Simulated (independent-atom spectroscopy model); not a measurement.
Electron backscattering and penetration of La₄MgTi₃O₁₂

Material: La₄MgTi₃O₁₂, density 6.049 g/cm³ (from a DFT-relaxed cell). Monte Carlo simulation with 6000 electron tracks, free-atom Dirac elastic cross sections and the Joy-Luo stopping power; no straggling, secondaries or channelling.

Beam tilt 30° from the normal.

```
beam (keV)  backscatter coefficient  mean exit energy / beam energy  depth holding 99 % of tracks (nm)  median deposition depth (nm)  radius holding 90 % of exits (nm)
        10                     0.37                            0.73                                480                           140                                270
        15                     0.36                            0.73                                940                           280                                520
        25                     0.37                            0.72                               2200                           640                               1200
```

Run: 1.8 s of CPU time on 1 thread of Intel(R) Xeon(R) Processor @ 2.60GHz (shared host), peak memory 0.87 GiB.
